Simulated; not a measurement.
Given:

Si3N4:
```cif
data_N8Si6
_chemical_formula_sum 'Si6 N8'
_space_group_name_H-M_alt 'P 1'
_space_group_IT_number 1
_cell_length_a 5.43854
_cell_length_b 5.43854
_cell_length_c 5.43854
_cell_angle_alpha 60.000
_cell_angle_beta 60.000
_cell_angle_gamma 60.000
loop_
_space_group_symop_operation_xyz
  'x, y, z'
loop_
_atom_site_label
_atom_site_type_symbol
_atom_site_fract_x
_atom_site_fract_y
_atom_site_fract_z
_atom_site_occupancy
Si1 Si 0.62500 0.62500 0.62500 1
Si2 Si 0.12500 0.62500 0.62500 1
Si3 Si 0.62500 0.12500 0.62500 1
Si4 Si 0.62500 0.62500 0.12500 1
Si5 Si 0.25000 0.25000 0.25000 1
Si6 Si 0.00000 0.00000 0.00000 1
N1 N 0.86757 0.86757 0.86757 1
N2 N 0.39728 0.86757 0.86757 1
N3 N 0.86757 0.39728 0.86757 1
N4 N 0.86757 0.86757 0.39728 1
N5 N 0.38243 0.38243 0.38243 1
N6 N 0.85272 0.38243 0.38243 1
N7 N 0.38243 0.85272 0.38243 1
N8 N 0.38243 0.38243 0.85272 1
```

This is the LDA-relaxed structure.

Question: All from LDA in a plane-wave PAW code, unless another level is named. Give the static dielectric constant ε0 (ions relaxed, cell fixed).

Answer: 12.3.

Question: Predict the Born charges (a third of the trace).

Answer: Si +3.59 to +3.66, N -2.73 e.

Question: Next, the electronic dielectric constant ε∞ (DFPT)?

Answer: 5.21.

Space group Fd-3m. The LDA relaxation kept the symmetry of its start; phonons on a q-mesh show no instability.

Potentials: the later of the program's two PAW sets.
